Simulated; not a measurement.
MgTe (wurtzite), relaxed with PBEsol (plane waves, PAW): a = b = 4.5610 Å, c = 7.4113 Å, α = β = 90.00°, γ = 120.00°.

| Quantity | Value |
|---|---|
| gap (eV) | 2.39 |
| ΔH_f (eV/atom) | -0.83 |
| B₀ by P(V) fit (GPa) | 36.1 |
| K_Hill (GPa) | 36.2 |
| G_Hill (GPa) | 11.1 |
| electron conductivity mass (mₑ) | 0.17 |
| Θ_D (K) | 179 |

**Question.** The same phase is relaxed and computed with r²SCAN in the same code. What are the cell and these values now?

**Answer.** a = b = 4.5766 Å, c = 7.4560 Å, α = β = 90.00°, γ = 120.00°.

* **gap (eV)**: 3.16
* **ΔH_f (eV/atom)**: -1.06
* **B₀ by P(V) fit (GPa)**: 37.4
* **K_Hill (GPa)**: 37.4
* **G_Hill (GPa)**: 13.2
* **electron conductivity mass (mₑ)**: 0.19
* **Θ_D (K)**: 195

All cells were relaxed under the symmetry of their starts (and spin orders); stability against distortions was not tested throughout. Spin–orbit coupling is left out wherever it is not named.

Potentials: the later of the program's two PAW sets.

The program is a plane-wave DFT code.

Formation energies count from the lowest solids of the elements computed at the same level, not from gases.
